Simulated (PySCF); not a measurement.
Cl3Hf+ (SMILES [Cl][Hf+]([Cl])[Cl]): values from several kinds of calculation

```
quantity                         value                   level  conditions
--------------------------  ----------  ----------------------  ----------
highest occupied level       -13.16 eV   PBE/def2-TZVPD, PySCF         [1]
highest occupied level       -14.49 eV  PBE0/def2-TZVPD, PySCF         [1]
mean static polarisability  75.4 bohr³   PBE/def2-TZVPD, PySCF         [1]
mean static polarisability  72.2 bohr³  PBE0/def2-TZVPD, PySCF         [1]
orbital gap                    3.45 eV   PBE/def2-TZVPD, PySCF         [1]
orbital gap                    5.52 eV  PBE0/def2-TZVPD, PySCF         [1]
```

[1] gas phase, geometry B3LYP-D3(BJ)/def2-SVP.

Each value carries the errors of the level beside it; levels differ from row to row.
